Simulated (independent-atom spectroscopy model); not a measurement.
InF₃: photoelectron survey

Material: InF₃, density 4.957 g/cm³ (from a DFT-relaxed cell). Peak areas are calculated for a homogeneous solid (computed cross sections, dipole angular factors, TPP-2M paths, tabulated binding energies of the elements, no chemical shifts). The TPP-2M gap parameter is set to 0, which shortens the paths if the solid is an insulator. Listed are full shells bound by more than 14 eV, with kinetic energy above 150 eV and area above 1 % of the strongest (a doublet is listed only if both partners pass the cuts on binding and kinetic energy, and then whole if its stronger partner passes 1 %); Auger lines and the 2s levels of N, O and F are left out, and shallow levels are bands in real solids.

Input settings:

```yaml
task: "xps"
elements: ["In", "F"]
counts: [1, 3]
density: 4.957   # g/cm^3
photon_energy: 1486.7   # eV
source_analyser_angle: 54.7   # deg
valence_electrons: 24
tpp_gap_parameter: 0.0   # eV
```

Conditions: photon energy 1486.7 eV, 54.7° between source and analyser.

```tsv
binding energy (eV)	assignment	relative intensity
16.9	In 4d5/2	13.3
17.7	In 4d3/2	9.3
73.5	In 4p	23.6
122.9	In 4s	7.0
443.9	In 3d5/2	100.0
451.4	In 3d3/2	68.7
665.3	In 3p3/2	57.7
685.4	F 1s	83.2
703.2	In 3p1/2	27.4
827.2	In 3s	17.7
```

Question: How do the shares of the listed intensity compare with the atomic fractions?

Answer: In: 79.6 % of the intensity, 25.0 % of the atoms; F: 20.4 % of the intensity, 75.0 % of the atoms. Subshell cross sections and mean free paths differ from peak to peak.
